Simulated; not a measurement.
CaMg$_{2}$Bi$_{2}$:
Space group P-3m1 (No. 164); a = 4.7354 Å, b = 4.7354 Å, c = 7.5943 Å, α = 90.00°, β = 90.00°, γ = 120.00°

| atom | site | symmetry | x | y | z |
|---|---|---|---|---|---|
| Ca | 1a | -3m. | 0.0000 | 0.0000 | 0.0000 |
| Mg | 2d | 3m. | 0.6667 | 0.3333 | 0.3711 |
| Bi | 2d | 3m. | 0.3333 | 0.6667 | 0.2370 |

This is the PBEsol-relaxed structure.

**Question.** All from DFT-PBEsol with PAW potentials, unless another level is named. Predict the hole effective mass.

**Answer.** 0.032, 1.8, 1.8 mₑ (principal values).

**Question.** Predict the HSE06 gap on the PBEsol cell.

**Answer.** 1.12 eV.

**Question.** Predict the band gap.

**Answer.** 0.51 eV (direct).

**Question.** Give the formation energy from the elements (no fitted shifts).

**Answer.** -0.57 eV/atom.

**Question.** And the valence-band maximum?

**Answer.** at Γ.

The first step of the workflow began from a Materials Project structure, measured or hypothetical; the Crystallography Open Database files this formula in space group No. 164, but the cells were not matched. Its standing as an ambient phase is unchecked. The PBEsol relaxation kept the symmetry of its start; its stability against distortions is not shown here. The references are the lowest solids computed at this level, not always the standard phases. Spin–orbit coupling is left out wherever it is not named.

Potentials: the later of the program's two PAW sets.
